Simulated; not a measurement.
TiTe2:
```yaml
crystal:
  lattice:
    - [6.68630, 0.00000, 0.00000]
    - [0.00000, 6.68630, 0.00000]
    - [0.00000, 0.00000, 3.64444]
  atoms:
    - { symbol: Ti, position: [0.00000, 0.00000, 0.00000] }
    - { symbol: Ti, position: [0.50000, 0.50000, 0.50000] }
    - { symbol: Te, position: [0.29367, 0.29367, 0.00000] }
    - { symbol: Te, position: [0.79367, 0.20633, 0.50000] }
    - { symbol: Te, position: [0.20633, 0.79367, 0.50000] }
    - { symbol: Te, position: [0.70633, 0.70633, 0.00000] }
```

Relaxed with PBEsol. Special points in fractions of this cell's reciprocal vectors: Γ (0.000, 0.000, 0.000); X (0.000, 0.500, 0.000); M (0.500, 0.500, 0.000); Z (0.000, 0.000, 0.500); R (0.000, 0.500, 0.500); A (0.500, 0.500, 0.500).

List the band energies nearest the Fermi level at these points for PBEsol with spin–orbit coupling (plane waves, PAW).

In eV from the Fermi level; about four levels below and three above (degenerate sets whole), none deeper than 8.9 eV; points with the same levels are listed once.

```json
[
 {"k": "Γ", "below": "-0.24 -0.24 -0.24 -0.24", "above": "0.59 0.59 0.59 0.59"},
 {"k": "X", "below": "-0.31 -0.31 -0.31 -0.31", "above": "0.33 0.33 0.33 0.33"},
 {"k": "M", "below": "-0.35 -0.35 -0.35 -0.35", "above": "0.21 0.21 0.21 0.21"},
 {"k": "Z", "below": "-1.80 -1.80 -1.80 -1.80", "above": "0.91 0.91 0.91 0.91"},
 {"k": "R", "below": "-0.11 -0.11 -0.11 -0.11", "above": "1.33 1.33 1.35 1.35"},
 {"k": "A", "below": "-0.78 -0.78 -0.78 -0.78", "above": "0.70 0.70 0.70 0.70"}
]
```

Space group P4_2/mnm. A made-up cell: these elements were put on the sites of a structure type; neither database checked (COD, Materials Project) lists it. COD files the formula under space group No. 164. Its standing as an ambient phase is unchecked. The cell was relaxed with PBEsol under the symmetry of its start; its stability against distortions is not shown here. No spin polarisation was allowed.

Potentials: the earlier of the program's two PAW sets. The files were generated under PBE; for other functionals the program regenerates the frozen cores, and for LDA and PBEsol the local potential too.
